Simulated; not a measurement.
A: LiNbO$_{3}$ (space group R-3), a = b = 5.195 Å, c = 14.179 Å, α = β = 90.00°, γ = 120.00°
B: Si$_{3}$N$_{4}$ (space group P6_3/m), a = b = 7.6246 Å, c = 2.9105 Å, α = β = 90.00°, γ = 120.00°
C: TlBr (space group Cmcm), a = 4.3404 Å, b = 12.1552 Å, c = 4.8668 Å, α = β = γ = 90.00°
D: LiTaO₃ (LiNbO3 type, space group R3c), a = b = 5.1399 Å, c = 13.7710 Å, α = β = 90.00°, γ = 120.00°

Scan: energy against volume (even scaling of the relaxed cell, symmetry kept). One method and one kind of scan serve all of them; meshes and ranges differ. All were relaxed with their symmetry unable to fall. LiNbO3 is run without spin polarisation. LiTaO3 is run without spin polarisation. Spin-orbit coupling is left out. This is one of several known forms of LiNbO3; the measured ambient cells at hand have space group No. 161. This structure of TlBr comes from the Materials Project and wasn't matched to a measured cell, so whether it has been observed is unchecked; the measured ambient cells at hand have space group No. 221.

### Question
Order them by bulk modulus at fixed cell shape (fitted) (lowest first) at the level PBEsol (plane waves to 420 eV, PAW, scalar-relativistic).

### Answer
C (20.5 GPa), A (94.8 GPa), D (125 GPa), B (242 GPa)

(Under strain, the slope of the energy per volume gives the stress and its curvature an elastic modulus.)
